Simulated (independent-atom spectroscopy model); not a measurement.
**X-ray reflectivity of SnO₂ / Si**

Calculated: specular X-ray reflectivity by Parratt recursion with Névot-Croce roughness and Henke factors; no beam divergence or background; θ is the grazing angle of incidence, not 2θ. Photon energy 8047.8 eV; layers from the top.

| layer | density (g/cm³) | thickness (nm) | roughness of its top (nm) |
| --- | --- | --- | --- |
| SnO₂ | 6.86 | 7.78 | 0.11 |
| Si | 2.33 | substrate | 0.42 |

```csv
θ (°),log₁₀ R
0.1,-0.02
0.15,-0.04
0.2,-0.06
0.25,-0.15
0.3,-0.27
0.35,-0.42
0.4,-0.62
0.45,-0.87
0.5,-1.18
0.55,-1.58
0.6,-2.09
0.65,-2.70
0.7,-2.82
0.75,-2.55
0.8,-2.40
0.85,-2.35
0.9,-2.39
0.95,-2.50
1,-2.67
1.05,-2.91
1.1,-3.23
1.15,-3.62
1.2,-3.83
1.25,-3.68
1.3,-3.47
1.35,-3.35
1.4,-3.31
1.45,-3.33
1.5,-3.41
1.55,-3.55
1.6,-3.74
1.65,-3.99
1.7,-4.25
1.75,-4.37
1.8,-4.28
1.85,-4.14
1.9,-4.04
1.95,-3.99
2,-4.00
2.05,-4.05
2.1,-4.15
2.15,-4.30
2.2,-4.48
2.25,-4.65
2.3,-4.74
2.35,-4.72
2.4,-4.64
2.45,-4.57
2.5,-4.53
2.55,-4.53
```

The reflectivity stays below one half from 0.35° on. Away from its ends the grid shows 4 minima deeper than 0.02 in log₁₀ R, and log₁₀ R is -4.5 at 2.55°.
